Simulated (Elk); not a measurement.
The cell comes from COD entry 1524573, which wasn't checked; take it as a given geometry. It is an old determination, and later ones may differ.

A run on CeZn: DFT, AM05, all-electron APW+lo, Dirac cores, scalar-relativistic bands (Elk 11.2.3 with local patches). The input:

```
tasks
  0
  110
  115
  15

xctype
  30

rgkmax
  8.0

gmaxvr
  16.0

lmaxapw
  10

lmaxo
  8

lmaxi
  3

nrmtscf
  2.0

nempty
  8

epspot
  1e-06

epsengy
  1e-05

maxscl
  120

hmaxvr
  6.0

swidth
  0.003

reducebf
  0.5

spinpol
  .true.

tforce
  .true.

spincore
  .true.

sppath
  './'

avec
  6.98631748274 0.00000000000 0.00000000000
  0.00000000000 6.98631748274 0.00000000000
  0.00000000000 0.00000000000 6.98631748274

atoms
  2
  'Ce.in'
  1
  0.000000000000 0.000000000000 0.000000000000   0.000 0.000 1.000
  'Zn.in'
  1
  0.500000000000 0.500000000000 0.500000000000   0.000 0.000 0.000

ngridk
  8 8 8
```

Messages:

```
Error(init0): requested spin-polarised run with spin-unpolarised
 exchange-correlation functional
```

Problem. Is the run sound, and if not, why?

Solution. No result was made: Error(init0): requested spin-polarised run with spin-unpolarised exchange-correlation functional.

Cost: the Elk run behind this (2 atoms in its input) lasted 0.07 s of wall time on one thread (processor not recorded).
